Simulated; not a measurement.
C:
Space group Fd-3m, origin choice 1 (No. 227); a = b = c = 7.490 Å, α = β = γ = 90.00°

| atom | site | symmetry | x | y | z |
|---|---|---|---|---|---|
| C | 32e | .3m | 0.0705 | 0.0705 | 0.0705 |
(The calculation used a cell of 8 atoms; values per cell refer to that cell.)

Relaxed with PBEsol.

**Question.** Decompose the optical modes at the zone centre into irreducible representations, and say which are infrared and Raman allowed.

**Answer.** Point group m-3m: Γ_opt = A1g + A2u + Eg + Eu + T1g + T1u + 2T2g + T2u. Infrared: T1u. Raman: A1g, Eg, T2g.

**Question.** Assign frequencies (DFPT, PBEsol in a plane-wave PAW code).

**Answer.** T2u 289, Eg 569, T1g 691, T2g 694, Eu 760, T1u 1097, A2u 1449, T2g 1490, A1g 1818 cm⁻¹.

The start of the workflow was typed in or built on a structure type. Its sites differ from those of the usual phase in this space group: another stacking or structure type. The cell was relaxed with PBEsol under the symmetry of its start; phonons on a q-mesh show no instability.

Potentials: the earlier of the program's two PAW sets. The files were generated under PBE; for other functionals the program regenerates the frozen cores, and for LDA and PBEsol the local potential too.
